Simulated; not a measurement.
# AsPO$_{4}$: the gap from level to level

A database entry relaxed whole under r2SCAN at zero pressure (Pnma, No. 62):

```xyz
24
Lattice="8.4790 0.0000 0.0000 0.0000 5.0236 0.0000 0.0000 0.0000 7.3362" Properties=species:S:1:pos:R:3 pbc="T T T"
P     0.7262    1.2559    1.3462
P     3.5133    3.7677    5.0143
P     4.9657    1.2559    2.3219
P     7.7528    3.7677    5.9900
As    2.0361    1.2559    5.9201
As    2.2033    3.7677    2.2520
As    6.2756    1.2559    5.0842
As    6.4428    3.7677    1.4161
O     0.9193    0.0179    2.2813
O     3.3202    5.0056    5.9494
O     5.1588    2.4938    1.3868
O     7.5597    2.5297    5.0549
O     7.5597    5.0056    5.0549
O     5.1588    0.0179    1.3868
O     3.3202    2.5297    5.9494
O     0.9193    2.4938    2.2813
O     1.9736    1.2559    0.3882
O     2.2658    3.7677    4.0563
O     6.2131    1.2559    3.2799
O     6.5053    3.7677    6.9480
O     7.8741    1.2559    0.6986
O     4.8444    3.7677    4.3667
O     3.6346    1.2559    2.9695
O     0.6049    3.7677    6.6376
```

Its volume is 13.02 Å³ an atom, +2.4 % against the entry's 12.71, a cell as deposited in COD (1982).

Single points on this cell with plane-wave PAW DFT (r2SCAN 500 eV, hybrids 420 eV; fermi-dirac occupations of width 0.020 eV; no moments): r2SCAN on a 4×6×4 Γ-centred mesh; HSE06 on a 2×4×2 Γ-centred mesh; PBE0 on a 2×4×2 Γ-centred mesh.

Task: How do gap, pressure and charges move from level to level?

Result: The runs give:

```
 level  gap (eV), or kind  pressure (GPa)  Bader charge of P (e)  Bader charge of As (e)  Bader charge of O (e)
r2SCAN               5.45             0.0                  +3.87                   +1.95                  -1.46
 HSE06               6.60            -0.5                  +3.87                   +1.99                  -1.47
  PBE0               7.36            -0.7                  +3.87                   +1.99                  -1.47
```

Under r2SCAN the gap is 5.45 eV, over mesh and band path. HSE06 moves it by +1.15 eV and PBE0 by +1.91 eV; PBE0 keeps its exact exchange at long range, which widens the gap over HSE06's by 0.76 eV on their common mesh.

Caveats: the relaxation kept the start's symmetry; HSE06 is read on its mesh and at the zone's corners, PBE0 on its mesh alone; hybrid pressures are good to a few tenths of a GPa; no spin-orbit coupling, which narrows gaps of heavier elements; no dispersion correction, so weakly bound layers or chains stand too far apart and gaps read wide; pressure is positive in compression.

Timing: 4 timed runs behind this (inputs of 24 atoms) took 97 s to 4.7 min of wall time each, on 6 threads of Intel Xeon Platinum 8488C (Sapphire Rapids). Launch command: `dft run input.yaml --threads 6 --pin off --max-ram 14336MiB --backend cpu --events-out ev --progress --plain --runs-dir out`. The hosts were shared with other jobs. The program was a development build.
